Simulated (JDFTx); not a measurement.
An input for JDFTx (a modified build) (Li(110), linear PCM (GLSSA13), water, 1 M KF; bohr, hartree) and the course of its log:

```
lattice \
  8.1894305172 0.0000000000 0.0000000000 \
  0.0000000000 5.7908018465 0.0000000000 \
  0.0000000000 0.0000000000 41.7629473542
coords-type Lattice
ion Li 0.0000000000 0.0000000000 -0.1386588400 0
ion Li 0.5000000000 0.5000000000 -0.0693294200 0
ion Li 0.0000000000 0.0000000000 0.0000000000 0
ion Li 0.5000000000 0.5000000000 0.0693294200 0
ion Li 0.0000000000 0.0000000000 0.1386588400 0
ion-species pseudo/li_pbe_v1.4.upf
elec-cutoff 20 100
elec-ex-corr gga-PBE
coulomb-interaction Slab 001
coulomb-truncation-embed 0 0 0
kpoint-folding 6 8 1
elec-smearing Fermi 0.01
elec-n-bands 14
electronic-scf nIterations 100 energyDiffThreshold 1e-08
fluid LinearPCM
pcm-variant GLSSA13
fluid-solvent H2O
fluid-cation K+ 1
fluid-anion F- 1
fluid-minimize nIterations 400 knormThreshold 1e-11
wavefunction read vac.wfns
elec-initial-eigenvals vac.eigenvals
dump-name f0.$VAR
dump End State Ecomponents EigStats BandEigs Forces ElecDensity IonicPositions Fillings Kpoints Dtot FluidDebug BoundCharge FluidDensity
```

```
[one cycle in 5 is shown, and the last three; fluid-solver lines are left out]
	FillingsUpdate:  mu: -0.089353316  nElectrons: 15.000000
SCF: Cycle:  0   F: -36.177616879166720   dF: -1.168e-02   |Residual|: 1.134e-02   |deigs|: 4.172e-03
	FillingsUpdate:  mu: -0.008453278  nElectrons: 15.000000
SCF: Cycle:  5   F: -36.011381030445932   dF: +1.759e-01   |Residual|: 4.231e-02   |deigs|: 2.498e-02
	FillingsUpdate:  mu: -0.028303643  nElectrons: 15.000000
SCF: Cycle: 10   F: -36.200174603290336   dF: -4.662e-03   |Residual|: 9.617e-03   |deigs|: 7.917e-03
	FillingsUpdate:  mu: -0.033863584  nElectrons: 15.000000
SCF: Cycle: 15   F: -36.203564123314855   dF: -2.536e-02   |Residual|: 9.974e-03   |deigs|: 2.337e-02
	FillingsUpdate:  mu: -0.020612894  nElectrons: 15.000000
SCF: Cycle: 20   F: -36.196976498862739   dF: -1.983e-02   |Residual|: 1.471e-02   |deigs|: 1.392e-02
	FillingsUpdate:  mu: -0.020323582  nElectrons: 15.000000
SCF: Cycle: 25   F: -36.185073612378424   dF: -9.107e-03   |Residual|: 1.685e-02   |deigs|: 5.327e-03
	FillingsUpdate:  mu: -0.038413853  nElectrons: 15.000000
SCF: Cycle: 30   F: -36.201049744222722   dF: +1.221e-02   |Residual|: 2.096e-02   |deigs|: 5.394e-03
	FillingsUpdate:  mu: -0.043907693  nElectrons: 15.000000
SCF: Cycle: 35   F: -36.210700872530552   dF: +4.823e-03   |Residual|: 1.032e-02   |deigs|: 7.184e-03
	FillingsUpdate:  mu: -0.048683400  nElectrons: 15.000000
SCF: Cycle: 40   F: -36.194524980493661   dF: +8.535e-03   |Residual|: 2.048e-02   |deigs|: 6.547e-03
	FillingsUpdate:  mu: -0.037121535  nElectrons: 15.000000
SCF: Cycle: 45   F: -36.172948200594433   dF: +2.157e-02   |Residual|: 1.847e-02   |deigs|: 7.510e-03
	FillingsUpdate:  mu: -0.038998313  nElectrons: 15.000000
SCF: Cycle: 50   F: -36.202101777263202   dF: -6.119e-03   |Residual|: 1.042e-02   |deigs|: 8.666e-03
	FillingsUpdate:  mu: -0.046026711  nElectrons: 15.000000
SCF: Cycle: 55   F: -36.177299356601495   dF: -1.192e-01   |Residual|: 2.741e-02   |deigs|: 4.341e-02
	FillingsUpdate:  mu: -0.047554559  nElectrons: 15.000000
SCF: Cycle: 60   F: -36.148477194422831   dF: +5.664e-02   |Residual|: 3.245e-02   |deigs|: 9.454e-03
	FillingsUpdate:  mu: -0.037646282  nElectrons: 15.000000
SCF: Cycle: 65   F: -36.220107871759161   dF: -1.491e-01   |Residual|: 1.393e-02   |deigs|: 1.560e-02
	FillingsUpdate:  mu: -0.036004879  nElectrons: 15.000000
SCF: Cycle: 70   F: -36.203772624545827   dF: +5.825e-03   |Residual|: 1.913e-02   |deigs|: 2.616e-03
	FillingsUpdate:  mu: -0.046269555  nElectrons: 15.000000
SCF: Cycle: 75   F: -36.213319977970158   dF: +5.864e-03   |Residual|: 2.168e-02   |deigs|: 3.908e-03
	FillingsUpdate:  mu: -0.048106337  nElectrons: 15.000000
SCF: Cycle: 80   F: -36.179999014464450   dF: +9.460e-03   |Residual|: 3.024e-02   |deigs|: 2.689e-03
	FillingsUpdate:  mu: -0.042231684  nElectrons: 15.000000
SCF: Cycle: 85   F: -36.220299851924381   dF: -8.333e-04   |Residual|: 1.508e-02   |deigs|: 6.356e-04
	FillingsUpdate:  mu: -0.030683473  nElectrons: 15.000000
SCF: Cycle: 90   F: -36.213886494665751   dF: +3.409e-03   |Residual|: 1.798e-02   |deigs|: 4.034e-03
	FillingsUpdate:  mu: -0.045320210  nElectrons: 15.000000
SCF: Cycle: 95   F: -36.192687395246047   dF: +2.004e-02   |Residual|: 2.842e-02   |deigs|: 1.517e-02
	FillingsUpdate:  mu: -0.052609719  nElectrons: 15.000000
SCF: Cycle: 97   F: -36.211820671342743   dF: -2.801e-02   |Residual|: 2.343e-02   |deigs|: 3.517e-03
	FillingsUpdate:  mu: -0.042828768  nElectrons: 15.000000
SCF: Cycle: 98   F: -36.196462977791128   dF: +1.536e-02   |Residual|: 2.819e-02   |deigs|: 1.038e-02
	FillingsUpdate:  mu: -0.051568528  nElectrons: 15.000000
SCF: Cycle: 99   F: -36.213000747934991   dF: -1.654e-02   |Residual|: 2.291e-02   |deigs|: 9.674e-03
SCF: None of the convergence criteria satisfied after 100 iterations.
IonicMinimize: Iter:   0  F: -36.213000747934991  |grad|_K:  0.000e+00
IonicMinimize: Converged (|grad|_K<1.000000e-04).
```

This run gave no converged result. The electronic loop ended without meeting its threshold, so the last energy, levels and forces aren't results.
